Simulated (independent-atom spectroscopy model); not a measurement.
# X-ray reflectivity of W / Si

Model calculation of the specular X-ray reflectivity by Parratt recursion with Névot-Croce roughness and Henke factors; no beam divergence or background; θ is the grazing angle of incidence, not 2θ. Photon energy 6930.3 eV; layers from the top.

```
layer  density (g/cm³)  thickness (nm)  roughness of its top (nm)
    W            17.39            3.79                        0.6
   Si             2.33       substrate                       0.71
```

| θ (°) | log₁₀ R |
| --- | --- |
| 0.1 | -0.02 |
| 0.15 | -0.03 |
| 0.2 | -0.04 |
| 0.25 | -0.06 |
| 0.3 | -0.13 |
| 0.35 | -0.19 |
| 0.4 | -0.26 |
| 0.45 | -0.33 |
| 0.5 | -0.41 |
| 0.55 | -0.49 |
| 0.6 | -0.58 |
| 0.65 | -0.68 |
| 0.7 | -0.79 |
| 0.75 | -0.91 |
| 0.8 | -1.03 |
| 0.85 | -1.16 |
| 0.9 | -1.30 |
| 0.95 | -1.45 |
| 1 | -1.61 |
| 1.05 | -1.79 |
| 1.1 | -1.97 |
| 1.15 | -2.17 |
| 1.2 | -2.39 |
| 1.25 | -2.64 |
| 1.3 | -2.91 |
| 1.35 | -3.22 |
| 1.4 | -3.56 |
| 1.45 | -3.88 |
| 1.5 | -4.02 |
| 1.55 | -3.95 |
| 1.6 | -3.82 |
| 1.65 | -3.72 |
| 1.7 | -3.66 |
| 1.75 | -3.62 |
| 1.8 | -3.62 |
| 1.85 | -3.63 |
| 1.9 | -3.66 |
| 1.95 | -3.71 |
| 2 | -3.77 |
| 2.05 | -3.85 |

The reflectivity stays below one half from 0.45° on. Away from its ends the grid shows 1 minimum deeper than 0.02 in log₁₀ R, and log₁₀ R is -3.8 at 2.05°.
